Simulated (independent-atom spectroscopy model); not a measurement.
Calculated for a thin film: kinematic factor at the mean atomic weight, Rutherford cross section in the laboratory frame with L'Ecuyer screening, area = atoms × cross section. Energy loss, isotope splitting and nuclear resonances are left out, resolution is ideal, and atoms about as light as the ion give no peak. Conditions: 2 MeV ⁷Li ions, scattering angle 160°.

**Question.** Which composition gives this spectrum?

| energy (keV) | relative intensity |
| --- | --- |
| 321 | 2.6 |
| 1168 | 7.8 |
| 1553 | 100.0 |
| 1746 | 95.8 |

In this model the signal per atom, relative to the largest, is 0.00686 for the peak at 321, 0.0816 for the peak at 1168, 0.348 for the peak at 1553, 1.00 for the peak at 1746.

A. VAgHgO₄
B. VAg₃HgO₄
C. V₂Ag₂HgO₂
D. V₂Ag₂HgO₃

**Answer.** B. Assignments: 321 O, 1168 V, 1553 Ag, 1746 Hg. Intensity over signal per atom gives O 2.6/0.00686 ≈ 380, V 7.8/0.0816 ≈ 96, Ag 100.0/0.348 ≈ 290, Hg 95.8/1.00 ≈ 96, in the ratio 4 : 1 : 3 : 1.
